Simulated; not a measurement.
Input file for the program:

Input:
```yaml
crystal:
  lattice:
    - [-2.8619699992, 2.8619699992, 5.2909136107]
    - [2.8619699992, -2.8619699992, 5.2909136107]
    - [2.8619699992, 2.8619699992, -5.2909136107]
  atoms:
    - { symbol: Cd, position: [0.75, 0.25, 0.5] }
    - { symbol: Cd, position: [0.0, 0.0, 0.0] }
    - { symbol: Si, position: [0.25, 0.75, 0.5] }
    - { symbol: Si, position: [0.5, 0.5, 0.0] }
    - { symbol: P, position: [0.170564482, 0.125, 0.545564482] }
    - { symbol: P, position: [0.579435518, 0.625, 0.454435518] }
    - { symbol: P, position: [0.375, 0.829435518, 0.954435518] }
    - { symbol: P, position: [0.875, 0.420564482, 0.045564482] }
kpoints:
  mp_grid: { grid: [7, 7, 7] }
hamiltonian:
  xc: pbe
  pseudopotentials: { kind: paw }
scf:
  occupations: { method: fixed }
elastic: { mode: relaxed_ion, stencil: two_point, amplitude: 0.005, f_tol: 0.0005 }
output: { polarization: {} }
```

Output (shortened):

```
Pseudopotential: Cd, paw, valence charge 20
Pseudopotential: Si, paw, valence charge 4
Pseudopotential: P, paw, valence charge 5
Functional definition: PBE
Crystal: 8 atoms, lattice volume = 173.349 Å³
Basis set: ecut = 420 eV, 3401 PW (Γ), exchange–correlation on 90×90×90 points (8 copies of the dense FFT grid, shifted against one another)
Bands: 42, of which v1, the nominal top of the filled ones, is band 34 counted from 1 (33 counted from 0)
Symmetry: 8 space group operations
Space group: I-42d (ITA 122), of the structure as read, at distance tolerance 5.6e-5 Å
k-points: 40 of 343 (time reversal used)
SCF 1 converged in 11 iterations: F = -20805.047983 eV  dr2 = 1.54e-14
relax step   1: F+E_penalty+E_count = -20805.04798301 eV  Δ(F+E_penalty+E_count) = +0.000e0 eV  max|allowed force component| = 1.134e-3 eV/Å  Δτ_max = 0.0000 Å  (11 SCF iters, accepted)
Crystal: 8 atoms, lattice volume = 173.349 Å³
SCF 2 converged in 8 iterations: F = -20805.047983 eV  dr2 = 2.62e-14
relax step   2: F+E_penalty+E_count = -20805.04798324 eV  Δ(F+E_penalty+E_count) = -2.279e-7 eV  max|allowed force component| = 2.266e-4 eV/Å  Δτ_max = 0.0001 Å  (8 SCF iters, accepted)
Crystal: 8 atoms, lattice volume = 173.349 Å³
SCF 3 converged in 10 iterations: F = -20805.047983 eV  dr2 = 1.65e-15
Crystal: 8 atoms, lattice volume = 172.482 Å³
Basis set: ecut = 420 eV, 3385 PW (Γ), exchange–correlation on 90×90×90 points (8 copies of the dense FFT grid, shifted against one another)
Symmetry: 4 space group operations
k-points: 64 of 343 (time reversal used)
SCF 4 converged in 12 iterations: F = -20805.046395 eV  dr2 = 7.62e-15
relax step   1: F+E_penalty+E_count = -20805.04639493 eV  Δ(F+E_penalty+E_count) = +0.000e0 eV  max|allowed force component| = 1.495e-2 eV/Å  Δτ_max = 0.0000 Å  (12 SCF iters, accepted)
Crystal: 8 atoms, lattice volume = 172.482 Å³
SCF 5 converged in 9 iterations: F = -20805.046433 eV  dr2 = 6.08e-14
relax step   2: F+E_penalty+E_count = -20805.04643339 eV  Δ(F+E_penalty+E_count) = -3.846e-5 eV  max|allowed force component| = 5.847e-3 eV/Å  Δτ_max = 0.0020 Å  (9 SCF iters, accepted)
Crystal: 8 atoms, lattice volume = 172.482 Å³
SCF 6 converged in 9 iterations: F = -20805.046437 eV  dr2 = 7.85e-15
relax step   3: F+E_penalty+E_count = -20805.04643693 eV  Δ(F+E_penalty+E_count) = -3.545e-6 eV  max|allowed force component| = 2.013e-3 eV/Å  Δτ_max = 0.0007 Å  (9 SCF iters, accepted)
Crystal: 8 atoms, lattice volume = 172.482 Å³
SCF 7 converged in 8 iterations: F = -20805.046437 eV  dr2 = 2.06e-14
relax step   4: F+E_penalty+E_count = -20805.04643734 eV  Δ(F+E_penalty+E_count) = -4.106e-7 eV  max|allowed force component| = 2.852e-4 eV/Å  Δτ_max = 0.0002 Å  (8 SCF iters, accepted)
Crystal: 8 atoms, lattice volume = 172.482 Å³
SCF 8 converged in 6 iterations: F = -20805.046437 eV  dr2 = 8.52e-15
Crystal: 8 atoms, lattice volume = 174.216 Å³
Basis set: ecut = 420 eV, 3417 PW (Γ), exchange–correlation on 90×90×90 points (8 copies of the dense FFT grid, shifted against one another)
SCF 9 converged in 12 iterations: F = -20805.046362 eV  dr2 = 1.13e-14
relax step   1: F+E_penalty+E_count = -20805.04636199 eV  Δ(F+E_penalty+E_count) = +0.000e0 eV  max|allowed force component| = 1.604e-2 eV/Å  Δτ_max = 0.0000 Å  (12 SCF iters, accepted)
Crystal: 8 atoms, lattice volume = 174.216 Å³
[...]
SCF 38 converged in 8 iterations: F = -20805.047299 eV  dr2 = 5.39e-14
relax step   3: F+E_penalty+E_count = -20805.04729900 eV  Δ(F+E_penalty+E_count) = -5.411e-5 eV  max|allowed force component| = 1.540e-3 eV/Å  Δτ_max = 0.0010 Å  (8 SCF iters, accepted)
Crystal: 8 atoms, lattice volume = 173.348 Å³
SCF 39 converged in 8 iterations: F = -20805.047301 eV  dr2 = 1.34e-14
relax step   4: F+E_penalty+E_count = -20805.04730060 eV  Δ(F+E_penalty+E_count) = -1.594e-6 eV  max|allowed force component| = 1.145e-3 eV/Å  Δτ_max = 0.0005 Å  (8 SCF iters, accepted)
Crystal: 8 atoms, lattice volume = 173.348 Å³
SCF 40 converged in 7 iterations: F = -20805.047301 eV  dr2 = 3.47e-14
relax step   5: F+E_penalty+E_count = -20805.04730094 eV  Δ(F+E_penalty+E_count) = -3.400e-7 eV  max|allowed force component| = 1.661e-4 eV/Å  Δτ_max = 0.0001 Å  (7 SCF iters, accepted)
Crystal: 8 atoms, lattice volume = 173.348 Å³
SCF 41 converged in 6 iterations: F = -20805.047301 eV  dr2 = 4.50e-14
SCF converged after 10 iterations
Stability not checked: this state was not tested for a lower state beside it, because too few of the mixer's solves of this state at the end of the SCF gave a …
Free energy (F): -20805.047983 eV
Harris-Foulkes:  -20805.047983 eV  (|F-HF|=7.28e-12)
Internal energy: -20805.047983 eV  (E = F + TS)
E sigma→0 (E₀):  -20805.047983 eV
Fermi energy:    7.287807 eV
--- Per-component energies (eV) ---
  E_band       = -986.697913
  E_kinetic    = 1370.895224
  E_local      = -8978.083468  (includes V_loc(G=0)·N_el)
  E_nonlocal   = 250.910589
  E_hartree    = 4130.892984
  E_xc         = -710.498901
  E_vxc        = -780.713211  (∫ρ·V_xc dr)
  E_paw        = -11467.073423  (= ΣΔE_a)
  E_vpaw       = -1111.493071  (= ΣTr[D̂ρ^β])
  E_aug_tail   = 0.000052  (compensation charges beyond the density's cutoff)
  E_ewald      = -5402.091040
  E_smearing   =  0.000000  (= −TS)
  E_closure    = 0.000000  (closes the sum)
  Σ components = -20805.047983   (vs F -20805.047983, Δ=0.00e0)
--- Forces (eV/Å), atoms counted from 1 ---
  atom   1  Cd     0.00000000     0.00000000     0.00000000
  atom   2  Cd     0.00000000     0.00000000     0.00000000
  atom   3  Si     0.00000000     0.00000000     0.00000000
  atom   4  Si     0.00000000     0.00000000     0.00000000
  atom   5  P      0.00000000     0.00022661     0.00000000
  atom   6  P      0.00000000    -0.00022661     0.00000000
  atom   7  P     -0.00022661     0.00000000     0.00000000
  atom   8  P      0.00022661     0.00000000     0.00000000
  max |Σ_I F_I| component: 2.48e-16 eV/Å
--- Stress (GPa, compression-positive) ---
       -0.003557       0.000000       0.000000
        0.000000      -0.003557       0.000000
        0.000000       0.000000      -0.001812
  P = ⅓ Tr σ = -0.0030 GPa (-0.030 kbar)
--- Band table (eV; the first three rows and the last of 40) ---
  k-point 0: bands = ["-94.6447", "-94.6447", "-55.7287", "-55.7281", "-55.6910", "-55.6910", "-55.6907", "-55.6907", "-5.2455", "-2.8107", "-2.7954", "-2.7954", "-1.3455", "-0.7849", "-0.7274", "-0.7274", "-0.6633", "-0.5600", "-0.5191", "-0.5118", …
  k-point 1: bands = ["-94.6447", "-94.6447", "-55.7287", "-55.7281", "-55.6910", "-55.6910", "-55.6907", "-55.6907", "-5.1376", "-3.0364", "-2.8523", "-2.8220", "-1.1825", "-0.8110", "-0.7444", "-0.7289", "-0.6493", "-0.5973", "-0.5658", "-0.5233", …
  k-point 2: bands = ["-94.6447", "-94.6447", "-55.7286", "-55.7282", "-55.6909", "-55.6909", "-55.6907", "-55.6907", "-4.8421", "-3.5105", "-2.9562", "-2.8613", "-0.8832", "-0.8683", "-0.7511", "-0.7270", "-0.6484", "-0.6126", "-0.5741", "-0.5499", …
  k-point 39: bands = ["-94.6447", "-94.6447", "-55.7284", "-55.7284", "-55.6910", "-55.6910", "-55.6906", "-55.6906", "-4.3866", "-4.3237", "-2.8737", "-2.8070", "-0.9249", "-0.9097", "-0.6808", "-0.6571", "-0.6445", "-0.5912", "-0.5900", "-0.5359", …
--- Elastic constants: 4 strain directions × 2 members + reference (group order 8) ---
  dense FFT box of the reference and of every strained cell: 45×45×45
  strains applied: 11, 33, 23, 12; error gains …
  reference relaxed by the batch: 2 steps …
  largest displacement 8.4e-5 Å; the constants are those of the deck's cell at these positions:
  atoms:
    - { symbol: Cd, position: [0.75, 0.24999999999999997, 0.49999999999999994] }
    - { symbol: Cd, position: [0.0, 0.0, 0.0] }
    - { symbol: Si, position: [0.24999999999999997, 0.75, 0.49999999999999994] }
    - { symbol: Si, position: [0.5, 0.5, 0.0] }
    - { symbol: P, position: [0.17057912102964518, 0.12499999999999992, 0.5455791210296451] }
    - { symbol: P, position: [0.5794208789703548, 0.625, 0.45442087897035466] }
    - { symbol: P, position: [0.375, 0.8294208789703548, 0.9544208789703548] }
    - { symbol: P, position: [0.875, 0.42057912102964534, 0.045579121029645286] }
  C = ∂σ_k/∂η_j (tension-positive GPa; Voigt order 11 22 33 23 13 12):
       115.111     52.716     59.090      0.000      0.000      0.000
        52.716    115.111     59.090      0.000      0.000      0.000
        59.089     59.089    100.208      0.000      0.000      0.000
         0.000      0.000      0.000     52.977      0.000      0.000
         0.000      0.000      0.000      0.000     52.977      0.000
         0.000      0.000      0.000      0.000      0.000     49.916
  reference stress σ⁰ (GPa):      0.004      0.004      0.002      0.000      0.000      0.000
  moduli (Voigt/Reuss/Hill, GPa): K = 74.69/74.57/74.63   G = 41.81/36.92/39.37   E = 100.44   ν = 0.276
  mechanically stable: yes (min eigenvalue of sym C = 43.87 GPa)
  e, the proper piezoelectric tensor (elastic.mode: relaxed_ion; C/m²; rows x y z; Voigt order 11 22 33 23 13 12):
       0.00000    0.00000    0.00000   -0.13838    0.00000    0.00000
       0.00000    0.00000    0.00000    0.00000   -0.13838    0.00000
       0.00000    0.00000    0.00000    0.00000    0.00000    0.08593
  ±, each entry's uncertainty from the finite density of the strings (C/m²), an estimate: the size of the correction for it that the entry includes:
       0.00000    0.00000    0.00000    0.00161    0.00000    0.00000
       0.00000    0.00000    0.00000    0.00000    0.00161    0.00000
       0.00000    0.00000    0.00000    0.00000    0.00000    0.00782
  strain η (Voigt 11):  stress-route row diagonal C_11 = 115.11 GPa, energy-path curvature d²(F+E_count+ΔE)/dδ²/Ω₀ = 115.12 GPa
         δ    σ_11 (GPa)             F (eV)   n_scf  n_hpsi   n_pw
    -5.000e-3      -0.5761      -20805.0464373       6   34486   3414   relax 4 steps, max|allowed force component| 2.85e-4 eV/Å
     5.000e-3       0.5750      -20805.0464060       6   34430   3430   relax 4 steps, max|allowed force component| 2.31e-4 eV/Å
  strain η (Voigt 33):  stress-route row diagonal C_33 = 100.21 GPa, energy-path curvature d²(F+E_count+ΔE)/dδ²/Ω₀ = 100.22 GPa
         δ    σ_33 (GPa)             F (eV)   n_scf  n_hpsi   n_pw
    -5.000e-3      -0.5016      -20805.0466354       6   24987   3414   relax 2 steps, max|allowed force component| 2.84e-4 eV/Å
     5.000e-3       0.5005      -20805.0466194       6   21631   3426   relax 2 steps, max|allowed force component| 3.23e-4 eV/Å
  strain η (Voigt 23):  stress-route row diagonal C_44 = 52.98 GPa, energy-path curvature d²(F+E_count+ΔE)/dδ²/Ω₀ = 52.98 GPa
         δ    σ_23 (GPa)             F (eV)   n_scf  n_hpsi   n_pw
    -5.000e-3      -0.2649      -20805.0472645       6   53736   3422   relax 4 steps, max|allowed force component| 2.99e-4 eV/Å
     5.000e-3       0.2649      -20805.0472645       6   53710   3422   relax 4 steps, max|allowed force component| 2.99e-4 eV/Å
  strain η (Voigt 12):  stress-route row diagonal C_66 = 49.92 GPa, energy-path curvature d²(F+E_count+ΔE)/dδ²/Ω₀ = 49.92 GPa
         δ    σ_12 (GPa)             F (eV)   n_scf  n_hpsi   n_pw
    -5.000e-3      -0.2496      -20805.0473009       6   34487   3418   relax 5 steps, max|allowed force component| 1.66e-4 eV/Å
     5.000e-3       0.2496      -20805.0473009       6   34480   3418   relax 5 steps, max|allowed force component| 1.66e-4 eV/Å
--- Formal polarisation (Berry phase): one branch of a lattice of values; only differences between neighbouring runs are physical ---
  axis  mesh            electronic          ionic      p = total  spread (rad)  least overlap  resolved gap  δp at fixed H ≤   (phases in cycles; p mod 1 …
  b1    7×7×7           0.50000000    28.00000000    28.50000000      0.032624         0.8574        1.4199           8.5e-6
  b2    7×7×7          -0.50000000    20.00000000    19.50000000      0.032624         0.8574        1.4199           8.5e-6
  b3    7×7×7           1.00000000    22.00000000    23.00000000      0.000000         0.8204        1.4199           1.2e-5
  quantum along a1:   0.03842827 e/Å² =    61.568881 µC/cm²
  quantum along a2:   0.03842827 e/Å² =    61.568881 µC/cm²
  quantum along a3:   0.03842827 e/Å² =    61.568881 µC/cm²
  P = (  0.23113850,   0.52831658,   0.76304450) e/Å² = (  370.324709,   846.456479,  1222.532061) µC/cm²  (mod the quanta)
```

Cost: roughly 30 core-minutes on shared cores.

Symmetry was held in the PBE relaxation. Spin–orbit coupling is left out wherever it is not named.

Potentials: the later of the program's two PAW sets.

The program is a plane-wave DFT code.
